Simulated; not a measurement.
Computed with an electronic-structure code, not measured. Plane-wave DFT: an element X is put into a periodic supercell of the crystal below and the atoms relax. X is one of the candidates, and is told by the neutral defect's formation energy over the elements (uncorrected), its moments where the run had spin, and its relaxed neighbours, eight at most.

```
cell
1.0
    -2.1534    2.1534    5.0989
     2.1534   -2.1534    5.0989
     2.1534    2.1534   -5.0989
Yb Pd Ge
1 2 2
Direct
  0.0000 0.0000 0.0000
  0.7500 0.2500 0.5000
  0.2500 0.7500 0.5000
  0.3780 0.3780 0.0000
  0.6220 0.6220 0.0000
```

- host atoms in supercell: 25
- functional: PBE
- wave cutoff: 420 eV
- k mesh: 3, 3, 3
- k shift: 0, 0, 0 mesh steps
- gaussian smearing: 0.05 eV
- start displacement: 0.05 angstrom
- electrons started on: no chosen atoms
- candidate elements: Li, C, O, Na, P, Se
- found formation energy: 0.041 eV

| supercell vector | supercell times a (host cell vectors) | supercell times b (host cell vectors) | supercell times c (host cell vectors) |
| --- | --- | --- | --- |
| A | 1 | -1 | -1 |
| B | 1 | 0 | 2 |
| C | -2 | -1 | -2 |

```tsv
change element	change kind	change place a (host cell vectors)	change place b (host cell vectors)	change place c (host cell vectors)
X	interstitial	1.125	-0.875	-0.125
```

```json
{"found neighbour element": "Ge", "found neighbour distance (angstrom)": "1.953"}
{"found neighbour element": "Yb", "found neighbour distance (angstrom)": "2.079"}
{"found neighbour element": "Pd", "found neighbour distance (angstrom)": "2.439"}
{"found neighbour element": "Pd", "found neighbour distance (angstrom)": "2.441"}
{"found neighbour element": "Pd", "found neighbour distance (angstrom)": "2.446"}
{"found neighbour element": "Pd", "found neighbour distance (angstrom)": "2.447"}
```

**Question.** Which element is X?

**Answer.** O.

Caveats: 4f shell without a U, which puts 4f levels too near the Fermi level; one random start near the defect, so other minima are possible; the supercell is small.

Wall-clock times: PBE single point (25 atoms), 10 s; PBE cell relaxation (2 runs, 5 atoms), 7.7 to 22 s each; PBE relaxation (26 atoms), 8.3 min. They ran on 8 threads of Arm Neoverse V2. Launch command: `dft run input.yaml --threads 8 --pin off --max-ram 14336MiB --backend cpu --events-out ev --progress --plain --runs-dir out`. The times give a sense of scale, and aren't a controlled comparison. The machines were shared with other jobs. The program was a development build.
